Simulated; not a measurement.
**Sb6Se and its competing phases**

Computed with an electronic-structure code, DFT PBE, scalar-relativistic, plane waves, PAW. All cells share a 420 eV cutoff and Γ-centred k meshes spaced at most about 0.3 Å⁻¹ (about 0.25 or finer for metals, 2π included). No spin polarisation.

The zero of energy is the elements' standard structures at the same level; no fitted shifts are applied.

These are static total energies at zero pressure. Weakly bound directions are ill-defined at this level, which has no dispersion term (Sb2Se3 Pnma). These runs have no spin–orbit coupling, which can matter for Sb. The reference form of Se is held partly by dispersion forces, which this level lacks.

The competitors are the elements and 2 reference phases of this chemical system (from databases or known types: Sb2Se3, SbSe), relaxed at the same level; other known phases may be missing.

The candidate was reached from: EuB6 type (Pm-3m).

Space group Pm-3m (No. 221). a = 7.463 Å, b = 7.463 Å, c = 7.463 Å, α = 90.00°, β = 90.00°, γ = 90.00°
| atom | site | symmetry | x | y | z |
| --- | --- | --- | --- | --- | --- |
| Sb | 6f | 4m.m | 0.2112 | 0.5000 | 0.5000 |
| Se | 1a | m-3m | 0.0000 | 0.0000 | 0.0000 |

Q: Is it stable, and against what?

A: Not stable. Its formation energy is 0.882 eV/atom. The lowest competing mixture at this composition is this:

| phase | space group | source | share of atoms | ΔE_f (eV/atom) |
| --- | --- | --- | --- | --- |
| Sb | - | element | 0.7619 | -0.0015 |
| Sb2Se3 | Pnma (No. 62) | Materials Project | 0.2381 | -0.263 |

The lowest database cell of Sb (-0.0015) lies slightly below the reference, hence the non-zero entry.

The mixture lies at -0.064 eV/atom, and the candidate lies 0.95 eV/atom above it. The candidate matches no cell in the subsets of the Crystallography Open Database and the Materials Project at hand. The margin is far too high for a likely synthesis. It holds Sb–Sb bonds in all directions (shortest 3.05 Å).
